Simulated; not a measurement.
Task: Free-standing sheets of VSb2Se4, MnBi2Te4-type layer and Y2NO2, M2XT2 MXene (hcp sites)-type layer are relaxed with r²SCAN+D4 (plane waves, PAW). Aligned at the vacuum level, what band offsets and what type of junction result?

Result: VSb2Se4: VBM -4.46, CBM -4.17 eV; Y2NO2: VBM -6.55, CBM -4.74 eV. Valence offset 2.09 eV (VSb2Se4 higher), conduction offset 0.57 eV (Y2NO2 lower): type III (broken gap).

Mismatch of the primitive lattice constants: 3.963 against 3.479 Å, 13.9 %.

Natural alignment of Kohn–Sham levels: no interface dipole, strain or quasiparticle shift.

Spin orders computed, not proven ground states: VSb2Se4, MnBi2Te4-type layer ferromagnetic; Y2NO2, M2XT2 MXene (hcp sites)-type layer ferromagnetic. All cells were relaxed under the symmetry of their starts (and spin orders); stability against distortions was not tested throughout. Spin–orbit coupling is left out wherever it is not named. Constructed layers (a layer type filled with these elements): VSb2Se4, MnBi2Te4-type layer; Y2NO2, M2XT2 MXene (hcp sites)-type layer.

Potentials: the later of the program's two PAW sets.
